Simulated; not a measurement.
# Si (Fd-3m), ideal shear of a crystal plane

The calculation used DFT LDA, scalar-relativistic, plane waves, PAW. The runs took a 420 eV cutoff, a Γ-centred 8×8×3 mesh and Gaussian smearing (0.05 eV). No spin polarisation. Energies are free energies at this smearing, counted from the undisturbed cell; pressure is positive in compression.

The starting cell (as given, not relaxed at this level; it stands at -1.5 GPa):

```
CELL_PARAMETERS angstrom
2.71547 -2.71547 0.00000
2.71547 0.00000 -2.71547
5.43094 5.43094 5.43094
ATOMIC_POSITIONS crystal
Si 0.66667 0.66667 0.54163
Si 0.00000 0.00000 0.20830
Si 0.33333 0.33333 0.87497
Si 0.66667 0.66667 0.79163
Si 0.00000 0.00000 0.45830
Si 0.33333 0.33333 0.12497
```

The cut lies on the cell's a–b face, a (1 1 1) plane (indices in the standard cell, whose axes needn't be the Cartesian ones shown) of area 12.77 Å², between layers 2.35 Å apart. Vector c is tilted by f times 1·a + 1·b (length 6.652 Å) with the atoms' Cartesian places fixed: one unrelaxed fault a cell. The traction is dγ/du, the slope of γ against the slip u in Å.

```csv
f,γ (mJ/m²),traction (GPa)
0.0000,0,0.0
0.0833,211,7.8
0.1667,850,14.4
0.2500,1667,12.8
0.3333,2053,0.0
0.4167,1812,-5.9
0.5000,1549,-2.2
0.5833,1557,1.9
0.6667,1636,-0.3
0.7500,1426,-9.0
0.8333,782,-12.4
0.9167,201,-7.3
```

**Question.** Read off the first barrier and the stress needed to climb it, and compare with Frenkel's sinusoid.

**Answer.** The first sampled maximum lies at f = 0.333, a slip of 2.22 Å, with γ ≈ 2053 mJ/m², which stands in for the unstable fault energy γ_us, and the steepest sampled slope before it is 14.4 GPa. A sinusoid γ = γ_us sin²(πu/λ) with its maximum there has λ = 4.43 Å and a largest slope πγ_us/λ = 14.5 GPa (1 mJ/m² per Å = 0.01 GPa). The stand-in is too high: a rotation axis of order three or more passes through this point, so the curvature is the same in every direction of the plane and the point is a peak of the γ-surface, which slip goes round.

**Question.** Is there a metastable fault on this line?

**Answer.** The samples dip to a local minimum of 1549 mJ/m² at f = 0.500. It lies off the rotation axes, between two maxima that lie on them, so it is most likely the pass between two peaks of the γ-surface: a saddle for slip across the line, a better estimate of γ_us, and no metastable fault.

The cut is rigid; relaxing the faces lowers these energies and usually the stresses. The start isn't at rest at this level: it stands under -1.5 GPa with forces up to 0.00 eV/Å, so these aren't the figures of the relaxed crystal.

The gap closes along the scan, which can put kinks into the curve.

Cost: 12 runs of about 1.2 core-minutes in all, on Arm Neoverse V2 (shared hosts).